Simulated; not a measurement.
Relaxed-ion elastic tensor of LuAlN₂ in space group P3m1 (No. 156; Lu on 1b, N on 1b, Al on 1c, N on 1c) in GPa (Voigt order), PBEsol in a plane-wave PAW code; density 7.15 g/cm³, 13.36 Å³ per atom.

```
 231  99.2   119  -6.7   0.0   0.0
99.2   231   119   6.7   0.0   0.0
 119   119   214   0.0   0.0   0.0
-6.7   6.7   0.0  50.8   0.0   0.0
 0.0   0.0   0.0   0.0  50.8  -6.7
 0.0   0.0   0.0   0.0  -6.7  65.8
```

### Question
Is the crystal mechanically stable?

### Answer
Yes: the smallest eigenvalue of C is 48.2 GPa.

### Question
Work out the Voigt, Reuss and Hill averages.

### Answer
K_V = 150, K_R = 150, K_H = 150; G_V = 56.1, G_R = 54.4, G_H = 55.3 GPa.

### Question
Give Young's modulus, Poisson's ratio, Pugh's ratio and the universal anisotropy index.

### Answer
E = 9KG/(3K + G) = 148 GPa; ν = 0.34; K/G = 2.71 (ductile by the Pugh limit of 1.75); A_U = 5G_V/G_R + K_V/K_R − 6 = 0.15.

### Question
Estimate the sound speeds and the Debye temperature.

### Answer
v_l = √((K + 4G/3)/ρ) = 5590 m/s, v_t = √(G/ρ) = 2780 m/s, mean 3120 m/s; Θ = (h/k)(3n/4πV)^(1/3) v_m = 392 K.

### Question
Solve the Christoffel equation for the three sound speeds along x, y, z.

### Answer
Eigenvalues of C_ijkl n_j n_l equal ρv² (piezoelectric stiffening left out). In km/s, slowest first: x 2.60, 3.09, 5.68; y 2.66, 3.04, 5.69; z 2.67, 2.67, 5.48.

### Question
How much does each axis shrink under pressure?

### Answer
Linear compressibilities β_i = Σ_j S_ij (j = 1 to 3): x 2.2, y 2.2, z 2.2 per TPa.

The start of the workflow was typed in or built on a structure type; neither database checked (COD, Materials Project) lists it. Whether it is the stable phase at ambient conditions was not checked. The cell was relaxed with PBEsol under the symmetry of its start; its stability against distortions is not shown here. Spin–orbit coupling is left out wherever it is not named.

Potentials: the earlier of the program's two PAW sets. The files were generated under PBE; for other functionals the program regenerates the frozen cores, and for LDA and PBEsol the local potential too.
